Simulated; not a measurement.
Relaxed MoSi2 (MoSi2 type, space group I4/mmm):

```
MoSi2
1.0
   -1.60850     1.60850     3.93661
    1.60850    -1.60850     3.93661
    1.60850     1.60850    -3.93661
Mo Si
1 2
Direct
  0.00000   0.00000   0.00000
  0.33511   0.33511   0.00000
  0.66489   0.66489   0.00000
```

In each cell atom 2 (Si, nearest neighbour Si at 2.596 Å; its periodic images, 3.2 Å or more away, move with it) moves by s·(0.577, 0.577, 0.577) (along Cartesian [111]), the rest being held.

Calculation: PBE (plane waves to 420 eV, PAW, scalar-relativistic). k mesh 16×16×16 (Γ-centred), Fermi-Dirac smearing 0.05 eV. Energies are smeared free energies. Left out: 1 of 11 points, with atoms too close for the PAW data. With partly filled bands, energies and forces of such displacements shift with the k mesh and the smearing. MoSi2 is run without spin polarisation. MoSi2 was relaxed with its symmetry unable to fall. The PAW data are the program's earlier set. ΔE is measured from the undisplaced structure. The last digit holds for this mesh only.

```
s (Å)   ΔE (meV/cell)
------  -------------
-0.780         3687.4
-0.624         2029.8
-0.468       withheld
-0.312          436.9
-0.156          108.3
0.000             0.0
0.156           119.5
0.312           525.6
0.468          1340.4
0.624          2773.3
```

### Question
Fit a polynomial form (powers 2, 3, 4) to the given rows and predict ΔE at s = -0.468.

### Answer
Least squares on the 9 given rows: ΔE = (4364)·s² + (1505)·s³ + (4699)·s⁴, in meV/cell with s in Å; root-mean-square residual 8.76 meV/cell. At -0.468 the fit gives 1027.0 meV/cell; the calculation gives 1033.8 meV/cell, so the interpolation is off by -6.8 (-0.7 %). The quadratic term alone would give 955.8 meV/cell.

(A displaced cell: forces are minus the slopes of the energy, force constants its curvatures, and phonons follow from these.)
